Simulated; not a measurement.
BaPdO3: settings compared

The input file (plane waves):

```yaml
crystal:
  lattice:
    - [4.04671579, 0.0, 0.0]
    - [0.0, 4.04671579, 0.0]
    - [0.0, 0.0, 4.04671579]
  atoms:
    - { symbol: Ba, position: [0.5, 0.5, 0.5] }
    - { symbol: Pd, position: [0.0, 0.0, 0.0] }
    - { symbol: O, position: [0.0, 0.5, 0.0] }
    - { symbol: O, position: [0.5, 0.0, 0.0] }
    - { symbol: O, position: [0.0, 0.0, 0.5] }
  symmetry: { tolerance: 0.0003 }
kpoints:
  mp_grid: { grid: [5, 5, 5], shift: [0, 0, 0] }
magnetization:
  spin_polarized: false
scf:
  occupations: { method: cold, width: 0.0703 }
hamiltonian:
  pseudopotentials: { kind: paw }
  xc: r2scan
basis:
  ecutwfc: 500
output:
  forces: true
  stress: true
  eigenvalues: true
```

The command:

```bash
dft run input.yaml --threads 1 --pin off --max-ram 2560MiB --backend cpu --events-out ev --progress --plain --runs-dir out
```

Origin of the cell: a known structure type with other elements, at an estimated volume, so it need not be a known compound.

Output of this run (shortened):

```
SCF iter   1: F=—  HF=-14655.468544 eV  Δρ=1.67e-2  dr2=1.39e-1  dr2_τ=2.34e-1
SCF iter   2: F=—  HF=-14655.578076 eV  S|Δr|=    0.00e0  Δρ=1.11e-2  dr2=7.61e-2  dr2_τ=1.45e-2  defer=4
SCF iter   3: F=—  HF=-14655.569896 eV  S|Δr|=    0.00e0  Δρ=5.52e-3  dr2=1.39e-2  dr2_τ=8.46e-4  defer=4
SCF iter   4: F=—  HF=-14655.566116 eV  S|Δr|=    0.00e0  Δρ=1.04e-3  dr2=1.33e-3  dr2_τ=4.79e-5  defer=4
SCF iter   5: F=—  HF=-14655.565887 eV  S|Δr|=    0.00e0  Δρ=5.78e-4  dr2=1.84e-4  dr2_τ=1.29e-5  defer=4
SCF iter   6: F=—  HF=-14655.565867 eV  S|Δr|=    0.00e0  Δρ=1.67e-4  dr2=1.35e-5  dr2_τ=1.40e-6  defer=4
SCF iter   7: F=—  HF=-14655.565874 eV  S|Δr|=    0.00e0  Δρ=4.78e-5  dr2=1.74e-6  dr2_τ=1.20e-7  defer=4
SCF iter   8: F=-14655.565874 eV  HF=-14655.565874 eV  S|Δr|=    0.00e0  Δρ=1.05e-5  dr2=3.91e-8  dr2_τ=6.36e-9
SCF 1 converged in 8 iterations: F = -14655.565874 eV  dr2 = 3.91e-8
SCF converged after 8 iterations
Stability not checked: this state was not tested for a lower state beside it, because cold or Methfessel-Paxton smearing, or corrected tetrahedra, fill the levels in a way that the test cannot read (fill_not_monotonic; […]
Free energy (F): -14655.565874 eV
Harris-Foulkes:  -14655.565874 eV  (|F-HF|=1.36e-8)
Internal energy: -14655.560235 eV  (E = F + TS)
E sigma→0 (E₀):  -14655.563994 eV
Entropy (-TS):   -0.005639 eV (-1.128 meV/atom)
Fermi energy:    10.857875 eV
--- Per-component energies (eV) ---
  E_band       = -279.379625
  E_kinetic    = 1204.998966
  E_local      = -3902.870570  (includes V_loc(G=0)·N_el)
  E_nonlocal   = 415.521540
  E_hartree    = 1570.729222
  E_xc         = -537.533568
  E_vxc        = -696.166913  (∫ρ·V_xc dr)
  E_paw        = -9499.151383  (= ΣΔE_a)
  E_vpaw       = -486.339950  (= ΣTr[D̂ρ^β])
  E_aug_tail   = 0.003004  (compensation charges beyond the density's cutoff)
  E_vtau       = 44.022216  (kinetic-family band-sum trace: ∫τ·v_τ [+ j·A + Jᵃ·Aᵃ] dr)
  E_ewald      = -3906.779952
  E_core_change = -0.477493  (= ΣΔE_core)
  E_smearing   = -0.005639  (= −TS)
  Σ components = -14655.565874   (vs F -14655.565874, Δ=0.00e0)
--- Forces (eV/Å), atoms counted from 1 ---
  atom   1  Ba     0.000000     0.000000     0.000000
  atom   2  Pd    -0.000000     0.000000     0.000000
  atom   3  O      0.000000    -0.000000     0.000000
  atom   4  O      0.000000    -0.000000    -0.000000
  atom   5  O      0.000000     0.000000    -0.000000
  max |Σ_I F_I| component: 0.0 eV/Å
--- Stress (GPa, compression-positive) ---
        0.826783      -0.000000       0.000000
        0.000000       0.826783       0.000000
        0.000000       0.000000       0.826783
  P = ⅓ Tr σ = 0.8268 GPa (8.268 kbar)
```

The same input was run again with these changes:

1. `scf.lower_state_search` default → standard; `basis.xc_grid` default → 2
2. `hamiltonian.hubbard` default → { sites: [{ species: Pd, l: d, u_eff: 4.0 }], double_counting: amf }
3. `hamiltonian.xc` r2scan → pbesol; `crystal.symmetry` { tolerance: 0.0003 } → { detect: false }
4. `scf.max_iter` default → 2

```json
{"run": "base", "end": "converged", "SCF iterations": "8", "P (GPa)": "0.83", "max force component (eV/Å)": "0.000", "moment (μB)": "–", "ΔE(σ→0) (meV/atom)": "0"}
{"run": "1", "end": "converged", "SCF iterations": "8", "P (GPa)": "0.82", "max force component (eV/Å)": "0.000", "moment (μB)": "–", "ΔE(σ→0) (meV/atom)": "0.02"}
{"run": "2", "end": "converged", "SCF iterations": "9", "P (GPa)": "-1.58", "max force component (eV/Å)": "0.000", "moment (μB)": "–", "ΔE(σ→0) (meV/atom)": "–"}
{"run": "3", "end": "converged", "SCF iterations": "8", "P (GPa)": "-1.76", "max force component (eV/Å)": "0.000", "moment (μB)": "–", "ΔE(σ→0) (meV/atom)": "–"}
{"run": "4", "end": "SCF not converged", "SCF iterations": "2", "P (GPa)": "–", "max force component (eV/Å)": "–", "moment (μB)": "–", "ΔE(σ→0) (meV/atom)": "–"}
```

Energies are compared only where functional, datasets, charge and starting cell are the same.

Caveats of the base run: no spin, though holes on the anions or broken bonds may carry moments; the k mesh is coarse if the cell is a metal.

Time of the base run: 2.1 s on 1 thread of Intel(R) Xeon(R) 6975P-C (Granite Rapids), with other jobs on the host, peak memory 0.51 GiB, from the program's own first density.
